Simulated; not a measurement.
NbRu:
Space group P4/mmm (No. 123); a = b = 3.025 Å, c = 3.381 Å, α = β = γ = 90.00°

```json
[
 {"atom": "Nb", "site": "1a", "symmetry": "4/mmm", "x": "0.0000", "y": "0.0000", "z": "0.0000"},
 {"atom": "Ru", "site": "1d", "symmetry": "4/mmm", "x": "0.5000", "y": "0.5000", "z": "0.5000"}
]
```

Relaxed with PBEsol.

Question: Decompose the optical modes at the zone centre into irreducible representations, and say which are infrared and Raman allowed.

Answer: Point group 4/mmm: Γ_opt = A2u + Eu. Infrared: A2u, Eu. Raman: none.

Question: Assign frequencies (DFPT, DFT-PBEsol with PAW potentials).

Answer: A2u 139, Eu 159 cm⁻¹.

The first step of the workflow began from a Materials Project structure, measured or hypothetical; the Crystallography Open Database files this formula in space group No. 123, but the cells were not matched. Its standing as an ambient phase is unchecked. The PBEsol relaxation kept the symmetry of its start; of distortions, only those at the zone centre were tested. The run is not spin-polarised. As this level gives no gap, phonon frequencies hold no LO–TO term and depend on the k-mesh and smearing (Fermi–Dirac, 0.1 eV here). Axis ratios of metals converge slowly with the k-mesh, so a and c are less sure than the volume.

Potentials: the later of the program's two PAW sets.
